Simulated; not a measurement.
A run. Input:

Input:
```yaml
crystal:
  lattice:
    - [0.0, 2.16515, 2.16515]
    - [2.16515, 0.0, 2.16515]
    - [2.16515, 2.16515, 0.0]
  atoms:
    - { symbol: Re, position: [0.0, 0.0, 0.0] }
    - { symbol: C, position: [0.5, 0.5, 0.5] }
kpoints:
  mp_grid: { grid: [9, 9, 9] }
basis: { xc_grid: 2 }
hamiltonian:
  xc: pbe
  pseudopotentials: { paw: { folder: ./paw }, kind: paw }
scf:
  occupations: { method: gaussian, width: 0.05 }
relax:
  f_tol: 0.02
  max_steps: 150
  cell: {}
output: { eigenvalues: true }
```

Output (shortened):

```
Pseudopotential: Re, paw, valence charge 15
Pseudopotential: C, paw, valence charge 4
Functional definition: PBE
Crystal: 2 atoms, lattice volume = 20.300 Å³
Basis set: ecut = 420 eV, 411 PW (Γ), exchange–correlation on 48×48×48 points (8 copies of the dense FFT grid, shifted against one another)
Bands: 14, of which v1, the nominal top of the filled ones, is band 10 counted from 1 (9 counted from 0)
Symmetry: 48 space group operations
Space group: Fm-3m (ITA 225), of the structure as read, at distance tolerance 2.7e-5 Å
k-points: 35 of 729
SCF iter   1: F=—  HF=-11119.217989 eV  |F-HF|=—  |Δ(HF+E_count)|=         —  Δρ=1.15e-1  dr2=3.65e0  ethr=3.10e-3  ⟨swp⟩=5.4  Hψ=2320  notcnv=0
preconditioner: auto → none
SCF iter   2: F=—  HF=-11118.502339 eV  |F-HF|=—  |Δ(HF+E_count)|=   7.16e-1  Δρ=4.31e-2  dr2=4.83e-1  ethr=3.10e-3  ⟨swp⟩=2.4  Hψ=994  notcnv=0  defer=13
SCF iter   3: F=—  HF=-11118.405444 eV  |F-HF|=—  |Δ(HF+E_count)|=   9.69e-2  Δρ=4.70e-3  dr2=1.59e-3  ethr=2.54e-3  ⟨swp⟩=2.2  Hψ=727  notcnv=0  defer=13
SCF iter   4: F=—  HF=-11118.405816 eV  |F-HF|=—  |Δ(HF+E_count)|=   3.72e-4  Δρ=1.52e-3  dr2=6.49e-4  ethr=8.37e-6  ⟨swp⟩=2.4  Hψ=1023  notcnv=0  defer=8
SCF iter   5: F=—  HF=-11118.405711 eV  |F-HF|=—  |Δ(HF+E_count)|=   1.05e-4  Δρ=1.67e-4  dr2=5.26e-6  ethr=3.41e-6  ⟨swp⟩=2.2  Hψ=648  notcnv=0  defer=8
SCF iter   6: F=—  HF=-11118.405708 eV  |F-HF|=—  |Δ(HF+E_count)|=   3.10e-6  Δρ=7.04e-5  dr2=1.19e-6  ethr=2.77e-8  ⟨swp⟩=2.3  Hψ=738  notcnv=0  defer=8
SCF iter   7: F=-11118.405707 eV  HF=-11118.405707 eV  |F-HF|=2.29e-10  |Δ(HF+E_count)|=   1.97e-7  Δρ=1.88e-6  dr2=4.38e-10  ethr=5.26e-10  ⟨swp⟩=4.1  Hψ=1839  notcnv=0
SCF 1 converged in 7 iterations: F = -11118.405707 eV  dr2 = 4.38e-10
relax step   1: F+E_penalty+E_count = -11118.40570743 eV  Δ(F+E_penalty+E_count) = +0.000e0 eV  max|allowed force component| = 0.0 eV/Å  Δτ_max = 0.0000 Å  P = +4.098 GPa  Ω = 20.300 Å³  (7 SCF iters, dr2 threshold 1.00e-7 eV, accepted)
Crystal: 2 atoms, lattice volume = 20.592 Å³
iter 1 solved again at ethr=3.79e-5 eV; its pass at ethr=3.10e-3 eV (dr2=7.20e-3 eV) is discarded
SCF iter   1: F=—  HF=-11118.409052 eV  |F-HF|=—  |Δ(HF+E_count)|=         —  Δρ=5.12e-3  dr2=7.22e-3  ethr=3.79e-5  ⟨swp⟩=1.0  Hψ=2635  notcnv=0
preconditioner: auto → none
SCF iter   2: F=—  HF=-11118.408095 eV  |F-HF|=—  |Δ(HF+E_count)|=   9.57e-4  Δρ=2.38e-3  dr2=1.58e-3  ethr=3.79e-5  ⟨swp⟩=1.0  Hψ=490  notcnv=0
SCF iter   3: F=—  HF=-11118.407828 eV  |F-HF|=—  |Δ(HF+E_count)|=   2.67e-4  Δρ=1.73e-4  dr2=4.18e-6  ethr=8.33e-6  ⟨swp⟩=1.1  Hψ=495  notcnv=0
SCF iter   4: F=—  HF=-11118.407826 eV  |F-HF|=—  |Δ(HF+E_count)|=   1.98e-6  Δρ=3.47e-5  dr2=2.38e-7  ethr=2.20e-8  ⟨swp⟩=2.1  Hψ=704  notcnv=0
iter 5 did not close the SCF: its close was put off for the readings that it lacked (scf_convergence_deferred on its scf_iter line)
SCF iter   5: F=-11118.407826 eV  HF=-11118.407826 eV  |F-HF|=2.12e-9  |Δ(HF+E_count)|=   1.89e-8  Δρ=7.21e-6  dr2=2.50e-9  ethr=1.25e-9  ⟨swp⟩=2.8  Hψ=777  notcnv=0
SCF iter   6: F=-11118.407826 eV  HF=-11118.407826 eV  |F-HF|=7.28e-12  |Δ(HF+E_count)|=   2.42e-9  Δρ=5.47e-7  dr2=4.29e-11  ethr=1.31e-11  ⟨swp⟩=1.4  Hψ=1441  notcnv=0
SCF 2 converged in 6 iterations: F = -11118.407826 eV  dr2 = 4.29e-11
relax step   2: F+E_penalty+E_count = -11118.40782618 eV  Δ(F+E_penalty+E_count) = -2.119e-3 eV  max|allowed force component| = 0.0 eV/Å  Δτ_max = 0.0000 Å  P = -1.238 GPa  Ω = 20.592 Å³  energy of the carried Pulay correction = -4.229e-4 eV  (6 SCF iters, …
Crystal: 2 atoms, lattice volume = 20.523 Å³
iter 1 solved again at ethr=1.92e-6 eV; its pass at ethr=3.10e-3 eV (dr2=3.64e-4 eV) is discarded
SCF iter   1: F=—  HF=-11118.408261 eV  |F-HF|=—  |Δ(HF+E_count)|=         —  Δρ=1.15e-3  dr2=3.62e-4  ethr=1.92e-6  ⟨swp⟩=1.0  Hψ=2498  notcnv=0
preconditioner: auto → none
SCF iter   2: F=—  HF=-11118.408209 eV  |F-HF|=—  |Δ(HF+E_count)|=   5.13e-5  Δρ=5.23e-4  dr2=7.61e-5  ethr=1.90e-6  ⟨swp⟩=1.0  Hψ=490  notcnv=0
SCF iter   3: F=—  HF=-11118.408195 eV  |F-HF|=—  |Δ(HF+E_count)|=   1.37e-5  Δρ=3.58e-5  dr2=1.35e-7  ethr=4.00e-7  ⟨swp⟩=1.1  Hψ=500  notcnv=0
iter 4 did not close the SCF: its close was put off for the readings that it lacked (scf_convergence_deferred on its scf_iter line)
SCF iter   4: F=-11118.408195 eV  HF=-11118.408195 eV  |F-HF|=1.19e-8  |Δ(HF+E_count)|=   4.87e-9  Δρ=8.77e-6  dr2=1.66e-8  ethr=7.13e-10  ⟨swp⟩=2.6  Hψ=800  notcnv=0
iter 5 did not close the SCF: its close was put off for the readings that it lacked (scf_convergence_deferred on its scf_iter line)
SCF iter   5: F=-11118.408195 eV  HF=-11118.408195 eV  |F-HF|=1.13e-10  |Δ(HF+E_count)|=   1.48e-9  Δρ=1.58e-6  dr2=1.15e-10  ethr=8.76e-11  ⟨swp⟩=2.3  Hψ=660  notcnv=0
SCF iter   6: F=-11118.408195 eV  HF=-11118.408195 eV  |F-HF|=3.64e-12  |Δ(HF+E_count)|=  1.35e-10  Δρ=9.03e-8  dr2=6.96e-13  ethr=1.00e-12  ⟨swp⟩=1.0  Hψ=1433  notcnv=0
SCF 3 converged in 6 iterations: F = -11118.408195 eV  dr2 = 6.96e-13
relax step   3: F+E_penalty+E_count = -11118.40819548 eV  Δ(F+E_penalty+E_count) = -3.693e-4 eV  max|allowed force component| = 0.0 eV/Å  Δτ_max = 0.0000 Å  P = -0.025 GPa  Ω = 20.523 Å³  energy of the carried Pulay correction = -3.243e-4 eV  (6 SCF iters, …
Crystal: 2 atoms, lattice volume = 20.523 Å³
iter 1 solved again at ethr=2.80e-8 eV; its pass at ethr=3.10e-3 eV (dr2=5.32e-6 eV) is discarded
SCF iter   1: F=—  HF=-11118.408536 eV  |F-HF|=—  |Δ(HF+E_count)|=         —  Δρ=4.23e-5  dr2=7.63e-8  ethr=2.80e-8  ⟨swp⟩=3.0  Hψ=3796  notcnv=0
preconditioner: auto → none
SCF iter   2: F=—  HF=-11118.408535 eV  |F-HF|=—  |Δ(HF+E_count)|=   1.00e-6  Δρ=2.02e-5  dr2=1.32e-8  ethr=4.02e-10  ⟨swp⟩=2.3  Hψ=828  notcnv=0
SCF iter   3: F=—  HF=-11118.408535 eV  |F-HF|=—  |Δ(HF+E_count)|=   1.80e-8  Δρ=2.01e-6  dr2=1.53e-10  ethr=6.96e-11  ⟨swp⟩=2.1  Hψ=763  notcnv=0
iter 4 did not close the SCF: its close was put off for the readings that it lacked (scf_convergence_deferred on its scf_iter line)
SCF iter   4: F=-11118.408535 eV  HF=-11118.408535 eV  |F-HF|=3.64e-12  |Δ(HF+E_count)|=  2.82e-10  Δρ=2.45e-7  dr2=4.90e-12  ethr=1.00e-12  ⟨swp⟩=2.5  Hψ=802  notcnv=0
iter 5 did not close the SCF: its close was put off for the readings that it lacked (scf_convergence_deferred on its scf_iter line)
SCF iter   5: F=-11118.408535 eV  HF=-11118.408535 eV  |F-HF|=1.82e-12  |Δ(HF+E_count)|=  5.46e-12  Δρ=4.90e-8  dr2=5.78e-13  ethr=1.00e-12  ⟨swp⟩=1.0  Hψ=490  notcnv=0
iter 6 did not close the SCF: its close was put off for the readings that it lacked (scf_convergence_deferred on its scf_iter line)
SCF iter   6: F=-11118.408535 eV  HF=-11118.408535 eV  |F-HF|=1.82e-12  |Δ(HF+E_count)|=  3.64e-12  Δρ=5.48e-9  dr2=5.27e-15  ethr=1.00e-12  ⟨swp⟩=1.0  Hψ=490  notcnv=0
iter 7 did not close the SCF: its close was put off for the readings that it lacked (scf_convergence_deferred on its scf_iter line)
SCF iter   7: F=-11118.408535 eV  HF=-11118.408535 eV  |F-HF|=7.28e-12  |Δ(HF+E_count)|=  9.09e-12  Δρ=1.06e-9  dr2=1.93e-16  ethr=1.00e-12  ⟨swp⟩=1.0  Hψ=490  notcnv=0
SCF iter   8: F=-11118.408535 eV  HF=-11118.408535 eV  |F-HF|=3.64e-12  |Δ(HF+E_count)|=  3.64e-12  Δρ=9.41e-11  dr2=1.19e-18  ethr=1.00e-12  ⟨swp⟩=1.5  Hψ=1150  notcnv=0
SCF 4 converged in 8 iterations: F = -11118.408535 eV  dr2 = 1.19e-18
relax step   4: F+E_penalty+E_count = -11118.40853502 eV  Δ(F+E_penalty+E_count) = -3.395e-4 eV  max|allowed force component| = 0.0 eV/Å  Δτ_max = 0.0000 Å  P = -0.012 GPa  Ω = 20.523 Å³  stress off target by 1.21e-2 GPa  SCF on the basis re-selected at this …
basis re-selected at this cell: Δ(F+E_penalty+E_count) = -3.395e-4 eV, ΔP = +0.012 GPa vs the last step
the relaxation is at rest under the 48 symmetry operations that the run kept from its start: a minimum is not shown …
SCF converged after 8 iterations
Stability not checked: this state was not tested for a lower state beside it, because too few of the mixer's solves of this state at the end of the SCF gave a …
Free energy (F): -11118.408535 eV
Harris-Foulkes:  -11118.408535 eV  (|F-HF|=3.64e-12)
Internal energy: -11118.404569 eV  (E = F + TS)
E sigma→0 (E₀):  -11118.406552 eV
Entropy (-TS):   -0.003966 eV (-1.983 meV/atom)
Fermi energy:    22.392133 eV
--- Per-component energies (eV) ---
  E_band       = -66.761414
  E_kinetic    = 610.046320
  E_local      = -881.093528  (includes V_loc(G=0)·N_el)
  E_nonlocal   = 104.110992
  E_hartree    = 303.147119
  E_xc         = -403.280692
  E_vxc        = -347.852354  (∫ρ·V_xc dr)
  E_paw        = -8804.237826  (= ΣΔE_a)
  E_vpaw       = -158.267139  (= ΣTr[D̂ρ^β])
  E_aug_tail   = 0.000056  (compensation charges beyond the density's cutoff)
  E_ewald      = -2047.097011
  E_smearing   = -0.003966  (= −TS)
  E_closure    = 0.000000  (closes the sum)
  Σ components = -11118.408535   (vs F -11118.408535, Δ=0.00e0)
  [band-id]    e_kinetic+e_local+e_nonlocal+2·e_hartree+e_vxc+e_vpaw+e_augmentation_tail = -66.761414   (vs E_band -66.761414, Δ=2.74e-8)
--- Forces (eV/Å), atoms counted from 1 ---
  atom   1  Re     0.00000000     0.00000000     0.00000000
  atom   2  C      0.00000000     0.00000000     0.00000000
  max |Σ_I F_I| component: 0.0 eV/Å
--- Stress (GPa, compression-positive) ---
       -0.012112       0.000000       0.000000
        0.000000      -0.012112       0.000000
        0.000000       0.000000      -0.012112
  P = ⅓ Tr σ = -0.0121 GPa (-0.121 kbar)
--- Band table (eV; the first three rows and the last of 35) ---
  k-point 0: bands = ["-58.9429", "-20.6477", "-20.6477", "-20.6477", "6.2162", "18.9141", "18.9141", "18.9141", "20.4875", "20.4875", "21.2300", "21.2300", "21.2300", "28.9543"]
  k-point 1: bands = ["-58.9397", "-20.7032", "-20.6539", "-20.6539", "6.5538", "18.0343", "18.4778", "18.4778", "19.5541", "19.5541", "21.4515", "23.2416", "23.2416", "29.5764"]
  k-point 2: bands = ["-58.9316", "-20.8416", "-20.6696", "-20.6696", "7.5022", "16.2814", "17.0310", "17.0310", "20.2375", "20.2375", "21.8383", "25.8039", "25.8039", "30.6530"]
  k-point 34: bands = ["-58.9071", "-20.9687", "-20.9124", "-20.8035", "9.4524", "15.1983", "15.8766", "16.2492", "21.7619", "22.4221", "23.6232", "25.0506", "26.6797", "33.4351"]
--- Relaxed structure (3 steps of the walk, 3 accepted, 1 SCFs on fresh bases) ---
  F+E_penalty+E_count = -11118.40853502 eV   max|allowed force component| = 0.0 eV/Å   (the final SCF, on the basis selected at the relaxed cell)
  cell:  # Å, volume = 20.5234 Å³
    - [0.0, 2.173068201692361, 2.173068201692361]
    - [2.173068201692361, 0.0, 2.173068201692361]
    - [2.173068201692361, 2.173068201692361, 0.0]
  atoms:
    - { symbol: Re, position: [0.0, 0.0, 0.0] }
    - { symbol: C, position: [0.5, 0.5, 0.5] }
```

Cost: around 4 core-seconds (rough) on shared cores.

The start of the workflow was typed in or built on a structure type; neither database checked (COD, Materials Project) lists it. Whether it is the stable phase at ambient conditions was not checked. Symmetry was held in the PBE relaxation; its stability against distortions is not shown here. No spin polarisation was allowed. Its formation energy is positive at this level, so the cell may be metastable or incomplete. Spin–orbit coupling is left out wherever it is not named.

Potentials: the earlier of the program's two PAW sets.

The program is a plane-wave DFT code.
